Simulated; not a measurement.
An ordered 4-atom cell of K2IF on the rocksalt lattice (R-3m), relaxed with r2SCAN, was run in a plane-wave code under altered settings. All numbers are computed, without spin polarisation but where a row says otherwise.

```yaml
crystal:
  lattice:
    - [2.16868, 1.25209, 7.30610]
    - [-2.16868, 1.25209, 7.30610]
    - [0.00000, -2.50417, 7.30610]
  atoms:
    - { symbol: F, position: [0.00000, 0.00000, 0.00000] }
    - { symbol: I, position: [0.50000, 0.50000, 0.50000] }
    - { symbol: K, position: [0.27250, 0.27250, 0.27250] }
    - { symbol: K, position: [0.72750, 0.72750, 0.72750] }
```

The base run's other keys:
```yaml
kpoints:
  mp_grid: { grid: [6, 6, 6] }
hamiltonian:
  xc: pbesol
scf:
  occupations: { method: fixed }
  n_extra_bands: 5
```

It takes 7 iterations with 2341 plane waves at 420 eV and 32 k points, and leaves a mean stress of -0.49 GPa. The gap over this mesh is 2.986 eV. It ran on 4 threads of Arm Neoverse N1, with other jobs on the host.

Outcomes, with energy and stress as changes against the base:
```tsv
setting	outcome	ΔF (meV/atom)	Δ mean stress (GPa)	gap on the mesh (eV)	iterations	wall time
scf.eigensolver.kind: dense	refused	–	–	–	–	0.33 s
scf.mixing.ndim: 1	converged	0.0	0.00	2.986	18	4.9 s
basis.ecutrho_ratio: 12	converged	0.0	0.00	2.986	7	3.6 s
scf.mixing.preconditioner: kerker	converged	0.0	0.00	2.986	9	3.8 s
scf.occupations: fermi_dirac 0.5	converged	-5.4	+0.08	3.038	7	3.5 s
basis.ecutrho_ratio: 8	converged	0.0	0.00	2.986	7	3.5 s
scf.mixing.preconditioner: resta	converged	0.0	0.00	2.986	7	3.4 s
hamiltonian.xc: r2scan (cutoff then 500 eV)	converged	–	+0.49	3.628	7	8.7 s
basis.ecutwfc: 600	converged	-1.7	0.00	2.986	7	5 s
scf.mixing.ndim: 30	converged	0.0	0.00	2.986	7	3.3 s
scf.occupations: cold 0.05	converged	0.0	0.00	2.986	7	3.4 s
scf.occupations: gaussian 0.5	converged	0.0	0.00	2.986	7	3.3 s
hamiltonian.xc: hse6	refused	–	–	–	–	0.03 s
```
A dash marks a value that wasn't obtained or can't be compared. Stress is positive in compression. The base took 3.3 s.

- scf.eigensolver.kind: dense. The program doesn't start. Error: memory limit exceeded: the `scf loop` phase needs 4.86 GiB against the run's memory maximum of 3.60 GiB; largest carriers: dense eigenproblem matrices 2.59 GiB, dense eigenproblem work in flight 1.68 GiB, unmodelled-tail allowance 0.36 GiB, projector tables 0.09 GiB, projector lines and product scratch 0.05 GiB […]
- scf.occupations: fermi_dirac 0.5. The free energy moves by -5.4 meV an atom, the mean stress by +0.08 GPa and the gap on the mesh by +0.052 eV (to 3.038). The term −TS is -31 meV an atom. A width of 0.5 eV moves electrons across a gap of 2.99 eV: this is no longer the ground state.
- hamiltonian.xc: r2scan. The cutoff follows the functional, from 420 to 500 eV. The mean stress moves by +0.49 GPa and the gap on the mesh by +0.642 eV (to 3.628). It's another functional on the same cell, so totals aren't comparable.
- basis.ecutwfc: 600. 3977 plane waves in place of 2341. The free energy moves by -1.7 meV an atom, the mean stress by 0.00 GPa and the gap on the mesh by 0.000 eV (to 2.986). The base cutoff was converged to that degree.
- hamiltonian.xc: hse6. It is rejected at once. Error: YAML parse error: line 14 column 7: hamiltonian.xc: unknown variant `hse6`, expected one of […]

Within 1 meV an atom, 0.1 GPa and 0.005 eV of the base stay: scf.mixing.ndim: 1; basis.ecutrho_ratio: 12; scf.mixing.preconditioner: kerker; basis.ecutrho_ratio: 8; scf.mixing.preconditioner: resta; scf.mixing.ndim: 30; scf.occupations: cold 0.05; scf.occupations: gaussian 0.5.

No spin-orbit coupling is included; it can move band edges with weight on the heavy atoms by tenths of an eV.
